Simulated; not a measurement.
Ge (P6_3/mmc), relaxed with LDA (plane waves, PAW): a = b = 3.966 Å, c = 13.020 Å, α = β = 90.00°, γ = 120.00°.

- gap (eV): none

Q: The same phase is relaxed and computed with r²SCAN+D4 in the same code. What are the cell and these values now?

A: a = b = 3.990 Å, c = 13.103 Å, α = β = 90.00°, γ = 120.00°.

gap (eV): 0.30

Not the usual ambient phase: Ge, P6_3/mmc (Ge on 4e, Ge on 4f). All cells were relaxed under the symmetry of their starts (and spin orders); stability against distortions was not tested throughout. Spin–orbit coupling is left out wherever it is not named.

Potentials: the later of the program's two PAW sets.

The program is a plane-wave DFT code.
